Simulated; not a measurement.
## Energy ranking of SrTlF3 structures

The calculation used DFT PBE, scalar-relativistic, plane waves, PAW. All cells share a 420 eV cutoff and Γ-centred k meshes spaced at most about 0.3 Å⁻¹ (about 0.25 or finer for metals, 2π included). No spin polarisation.

Formation energies are uncorrected and refer to the elements' standard structures at the same level (F₂ as a molecule).

Temperature and zero-point effects are left out. Only the structures computed here compete, so a lower one can exist. No dispersion correction is applied, so the spacing and binding between layers, chains or molecules are poorly described (P-6m2 at 24.8 Å³/atom), and this can change margins and order among such cells. Spin–orbit coupling, which can matter for Tl, is left out. Kohn–Sham gaps at this level usually fall short of measured ones. The missing spin–orbit coupling can work the other way here. The zero gap of Pm-3m at 23.3 Å³/atom, P6/mmm may come from the functional, which often closes small gaps.

Invented guesses were relaxed alike, and ends that match in structure were merged. ΔE counts from the first row. Coordination counts F atoms around Sr and Tl (those within 1.25 times the shortest such distance or 1.15 times the sum of covalent radii, 1.27 where that leaves under three; a plus sign parts nearer from farther groups; the shortest distance is added where it exceeds 1.18 times the sum of covalent radii). The ends were matched against large subsets of the Crystallography Open Database and the Materials Project, so a missing match doesn't prove that a structure is unreported.

| # | reached from | type and space group | atoms | Å³/atom | coordination | ΔE (meV/atom) | gap on mesh (eV) | in databases |
| --- | --- | --- | --- | --- | --- | --- | --- | --- |
| 1 | a relaxed cell, shaken at random and relaxed again | Pc (No. 7) | 10 | 22.4 | Sr 6, Tl 3 from 2.6 Å | 0 | 4.48 | no match |
| 2 | Y3SnC type (Pm-3m) | cubic perovskite, Pm-3m (No. 221) | 5 | 21.7 | Sr 6, Tl 12 from 3.4 Å | 40 | 4.40 | no match |
| 3 | random cell | P-6m2 (No. 187) | 5 | 23.7 | Sr 5, Tl 6 from 2.9 Å | 121 | 3.31 | no match |
| 4 | random cell | P-6m2 (No. 187) | 5 | 24.8 | Sr 6, Tl 3 | 362 | 0.85 | no match |
| 5 | CaTiO3 type (Cmmm) | Cmmm (No. 65) | 5 | 22.6 | Sr 2, Tl 6 from 2.5 Å | 746 | 0.36 | no match |
| 6 | BaScO3 type (Pm-3m) | cubic perovskite, Pm-3m (No. 221) | 5 | 23.3 | Sr 12 from 3.5 Å, Tl 6 from 2.4 Å | 795 | 0.00 | no match |
| 7 | random cell | P6/mmm (No. 191) | 5 | 32.9 | Sr 6, Tl 12+12 from 4.6 Å | 1188 | 0.00 | no match |

The lowest: Space group Pc (No. 7), monoclinic, a = 4.819 Å, b = 4.805 Å, c = 9.661 Å, β = 91.0°. Around Sr lie 6 F at 2.40–2.47 Å and 1 Tl at 3.62 Å; around Tl lie 3 F at 2.60–2.64 Å, 5 F at 3.40–3.54 Å and 1 Sr at 3.62 Å; around F on its first site lie 2 Sr at 2.41–2.47 Å and 1 Tl at 2.64 Å; F on its second site has 2 Sr at 2.41–2.44 Å and 1 Tl at 2.60 Å; F on its third site is surrounded by 2 Sr at 2.40–2.46 Å and 1 Tl at 2.64 Å. Its energy over the elements is −2.989 eV/atom. A negative formation energy is needed for stability but isn't enough: competing phases decide. An observed structure of this formula, if there is one, may be missing.

```
Sr Tl F
1.0
     4.81852    0.00000    0.00000
     0.00000    4.80452    0.00000
    -0.17548    0.00000    9.65926
Sr Tl F
2 2 6
Direct
  0.50676 0.00047 0.74613
  0.50676 0.99953 0.24613
  0.07694 0.56239 0.95846
  0.07694 0.43761 0.45846
  0.45875 0.94879 0.99903
  0.45875 0.05121 0.49903
  0.45364 0.49723 0.77123
  0.45364 0.50277 0.27123
  0.00190 0.96357 0.77489
  0.00190 0.03643 0.27489
```

The second: Space group Pm-3m (No. 221), cubic, a = 4.773 Å. Sr has 6 F at 2.39 Å; around Tl lie 12 F at 3.38 Å (long against covalent radii, as for large ions); F has 2 Sr at 2.39 Å, 4 Tl at 3.38 Å and 8 F at 3.38 Å. Counting F atoms around Sr and Tl, the first has Sr 6, Tl 3 from 2.6 Å and the second has Sr 6, Tl 12 from 3.4 Å. Shaken at random and relaxed again, row 2 falls into row 1, 40 meV/atom lower, so it is a saddle point or a shallow minimum. Cells without such a test can be saddle points.

```cif
data_structure
_symmetry_space_group_name_H-M 'P 1'
_symmetry_Int_Tables_number 1
_cell_length_a 4.7730
_cell_length_b 4.7730
_cell_length_c 4.7730
_cell_angle_alpha 90.000
_cell_angle_beta 90.000
_cell_angle_gamma 90.000
_cell_volume 108.74
loop_
_atom_site_label
_atom_site_type_symbol
_atom_site_fract_x
_atom_site_fract_y
_atom_site_fract_z
_atom_site_occupancy
Sr1 Sr 0.50000 0.50000 0.50000 1
Tl1 Tl 0.00000 0.00000 0.00000 1
F1 F 0.50000 0.00000 0.50000 1
F2 F 0.00000 0.50000 0.50000 1
F3 F 0.50000 0.50000 0.00000 1
```

Some types were kept out of the candidates beforehand, so the set may lack a known form.
